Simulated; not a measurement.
A starting guess for BC$_{5}$:

```xyz
6
Lattice="2.5600 0.0000 0.0000 -1.2800 2.2170 0.0000 0.0000 0.0000 6.3734" Properties=species:S:1:pos:R:3 pbc="T T T"
B      0.0000     0.0000     0.0000
C      0.0000     1.4780     0.7335
C      0.0000     1.4780     2.2785
C      1.2800     0.7390     2.7285
C      1.2800     0.7390     4.2734
C      0.0000     0.0000     4.7234
```

Q: What pressure and largest force component does DFT-PBEsol with PAW potentials find here?

A: -6.8 GPa and 2.72 eV/Å.

Q: Cell and atoms are relaxed under the start's symmetry. What changes?

A: The volume shrinks by 1.9 % and the energy changes by -32 meV/atom; space group P3m1. Structure at the end of this first relaxation, on a coarse k-mesh:
```xyz
6
Lattice="2.5357 0.0000 0.0000 -1.2679 2.1960 0.0000 0.0000 0.0000 6.3724" Properties=species:S:1:pos:R:3 pbc="T T T"
B      0.0000     0.0000     0.0182
C      0.0000     1.4640     0.7138
C      0.0000     1.4640     2.2064
C      1.2679     0.7320     2.7355
C      1.2679     0.7320     4.2779
C      0.0000     0.0000     4.7831
```

The start of the workflow was typed in or built on a structure type; the Crystallography Open Database copy checked does not list it. Its standing as an ambient phase is unchecked. The PBEsol relaxation kept the symmetry of its start; its stability against distortions is not shown here. Its formation energy is positive at this level, so the cell may be metastable or incomplete.

Potentials: the later of the program's two PAW sets.
